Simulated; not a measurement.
WC:
Space group Pm-3m (No. 221); a = 2.7043 Å, b = 2.7043 Å, c = 2.7043 Å, α = 90.00°, β = 90.00°, γ = 90.00°

```csv
atom,site,symmetry,x,y,z
W,1a,m-3m,0.0000,0.0000,0.0000
C,1b,m-3m,0.5000,0.5000,0.5000
```

This is the PBEsol-relaxed structure.

Q: All from DFT-PBEsol with PAW potentials, unless another level is named. Estimate the Young's modulus.

A: 632 GPa.

Q: Predict the elastic constants (relaxed ions, GPa).

A: C11 = 999, C12 = 84.8, C44 = 172.

Q: And the highest zone-centre frequency?

A: 199 cm⁻¹.

The cell is a constructed one: a structure type filled with these elements; neither database checked (COD, Materials Project) lists it. It is not the phase usual at ambient conditions (space group No. 187). The cell was relaxed with PBEsol under the symmetry of its start; of distortions, only those at the zone centre were tested. No spin polarisation was allowed. As this level gives no gap, shear constants depend on the k-mesh and smearing (Fermi–Dirac, 0.1 eV here). As this level gives no gap, phonon frequencies hold no LO–TO term and depend on the k-mesh and smearing (Fermi–Dirac, 0.1 eV here). Spin–orbit coupling is left out wherever it is not named.

Potentials: the earlier of the program's two PAW sets. The files were generated under PBE; for other functionals the program regenerates the frozen cores, and for LDA and PBEsol the local potential too.
